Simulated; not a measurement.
P (diamond, Fd-3m) at seven volumes, r²SCAN (plane waves, PAW), scaled uniformly. One row is withheld.

```csv
V (Å³/atom),P (GPa)
18.242,4.81
18.843,3.08
19.445,?
20.046,0.00
20.647,-1.02
21.249,-2.03
21.850,-3.19
```

Fit the shown pressures and predict the withheld one.

P = (3/2)B₀(x^(7/2) − x^(5/2))[1 + (3/4)(B′ − 4)(x − 1)] with x = (V₀/V)^(2/3). Least squares on the six rows gives V₀ = 20.106 Å³/atom, B₀ = 42.5 GPa, B′ = 3.14. At V = 19.445, x = 1.0225 and P = 1.50 GPa. The run itself gave 1.43 GPa. The difference is within the scatter of the fit: the rows don't lie on a smooth curve (the pressure falls faster again at the largest volume), and the fitted V₀ misses the row at zero pressure, 20.046 Å³/atom. The phase is metallic here and was run on a 13×13×13 k-mesh with 0.05 eV Gaussian smearing; without a denser mesh, B′ in particular is only rough.

The start of the workflow was typed in or built on a structure type; neither database checked (COD, Materials Project) lists it. It is not the phase usual at ambient conditions (space group No. 64). Symmetry was held in the r²SCAN relaxation. At this level the phase is mechanically unstable.

Potentials: the earlier of the program's two PAW sets.
